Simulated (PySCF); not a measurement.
A molecule has these computed properties:

- mean static polarisability (ωB97X/def2-TZVP, PySCF; gas phase, geometry PBE-D3(BJ)/def2-SVP): 48.4 bohr³
- orbital gap (PBE/def2-TZVP, PySCF; gas phase, geometry PBE-D3(BJ)/def2-SVP): 4.49 eV
- orbital gap (ωB97X/def2-TZVP, PySCF; gas phase, geometry PBE-D3(BJ)/def2-SVP): 11.27 eV
- mean static polarisability (PBE/def2-TZVP, PySCF; gas phase, geometry r2SCAN-D4/def2-SVP): 49.7 bohr³
- highest occupied level (ωB97X/def2-TZVP, PySCF; gas phase, geometry PBE-D3(BJ)/def2-SVP): -8.38 eV
- highest occupied level (PBE/def2-TZVP, PySCF; gas phase, geometry r2SCAN-D4/def2-SVP): -4.75 eV
- dipole moment (PBE/def2-TZVP, PySCF; gas phase, geometry PBE-D3(BJ)/def2-SVP): 1.47 D
- dipole moment (PBE/def2-TZVP, PySCF; gas phase, geometry r2SCAN-D4/def2-SVP): 1.45 D
- dipole moment (ωB97X/def2-TZVP, PySCF; gas phase, geometry PBE-D3(BJ)/def2-SVP): 1.56 D

Which substance is it?
A. C3H6BFO2 (SMILES OB(O)[C@@H]1C[C@@H]1F)
B. C4H5FO (SMILES FC1=COCC1)
C. C4H4ClF (SMILES C=C(F)/C=C\Cl)
D. C5H4F2O (SMILES O=C1C=CCC1(F)F)

B, C4H5FO (SMILES FC1=COCC1). The others differ: C5H4F2O (SMILES O=C1C=CCC1(F)F) has dipole moment 5.02 D (ωB97X/def2-TZVP, PySCF; gas phase, geometry PBE0-D3(BJ)/def2-SVP) and orbital gap 2.84 eV (PBE/def2-TZVP, PySCF; gas phase, geometry PBE0-D3(BJ)/def2-SVP); C4H4ClF (SMILES C=C(F)/C=C\Cl) has orbital gap 3.58 eV (PBE/def2-TZVP, PySCF; gas phase, geometry B3LYP-D3(BJ)/def2-SVP) and highest occupied level -5.85 eV (PBE/def2-TZVP, PySCF; gas phase, geometry B3LYP-D3(BJ)/def2-SVP); C3H6BFO2 (SMILES OB(O)[C@@H]1C[C@@H]1F) has orbital gap 6.48 eV (PBE/def2-TZVP, PySCF; gas phase, geometry B3LYP-D3(BJ)/def2-SVP) and highest occupied level -6.65 eV (PBE/def2-TZVP, PySCF; gas phase, geometry B3LYP-D3(BJ)/def2-SVP).
